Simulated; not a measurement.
# InO2: balancing the decomposition

Theory: DFT PBE, scalar-relativistic, plane waves, PAW. Settings: cutoff 420 eV, Γ-centred meshes spaced at most about 0.3 Å⁻¹, and about 0.25 Å⁻¹ or finer for metals (2π included), Gaussian smearing. No spin polarisation.

Energies over the elements count from the elements' standard structures at the same level (O₂ as a molecule), with no fitted energy shifts.

These are static total energies at zero pressure. In InO2 P-6m2 an odd number of electrons in the primitive cell allows no gap without spin; a larger cell or a magnetic state could open one. A magnetic state wasn't ruled out in cells without spin, among them InO2 P-6m2.

A trial structure of InO2 (reached from: Te2Mo type (P-6m2); relaxed: space group P-6m2 (No. 187), a = 3.301 Å, c = 4.398 Å) has a formation energy of -0.715 eV/atom. At its composition the lowest mixture among the elements and 1 reference phase computed alike (others may be missing) consists of these:

```
       phase             source  ΔE_f (eV/atom)
    O2 (gas)            element           0.000
In2O3 (Ia-3)  Materials Project          -1.556
```

Q: Write the balanced decomposition and find its energy per atom, per formula unit and per mole of formula units.

A: Balancing In and O gives 4 InO2 → O2 + 2 In2O3. The left side holds 12 atoms, and the products take 2/12 (O2) and 10/12 (In2O3) of them. The mixture therefore lies at 2/12 × (0.000) + 10/12 × (-1.556) = -1.297 eV/atom. The reaction energy is -1.297 − (-0.715) = -0.582 eV/atom. Times 3 atoms that is -1.746 eV per InO2, and times 96.485 it is -168 kJ per mole of InO2. Decomposition is downhill, so the trial structure is unstable against this mixture. Entropy of the gas would favour the products further at finite temperature.
